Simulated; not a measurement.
ScCuO₂ (R-3m), relaxed with LDA (plane waves, PAW): a = b = 3.1674 Å, c = 16.7568 Å, α = β = 90.00°, γ = 120.00°.

* **gap (eV)**: 2.18
* **ΔH_f (eV/atom)**: -2.49
* **electron conductivity mass (mₑ)**: 0.61

The same phase is relaxed and computed with PBE in the same code. What are the cell and these values now?

a = b = 3.244 Å, c = 17.145 Å, α = β = 90.00°, γ = 120.00°.

- gap (eV) = 2.24
- ΔH_f (eV/atom) = -2.35
- electron conductivity mass (mₑ) = 0.71

Standing as an ambient phase not checked: ScCuO2, R-3m (Sc on 3b, Cu on 3a, O on 6c). All cells were relaxed under the symmetry of their starts (and spin orders); stability against distortions was not tested throughout. Rows with no word on spin ran without spin polarisation.

Potentials: the later of the program's two PAW sets.

The program is a plane-wave DFT code.

Formation energies count from the lowest solids of the elements computed at the same level, not from gases.
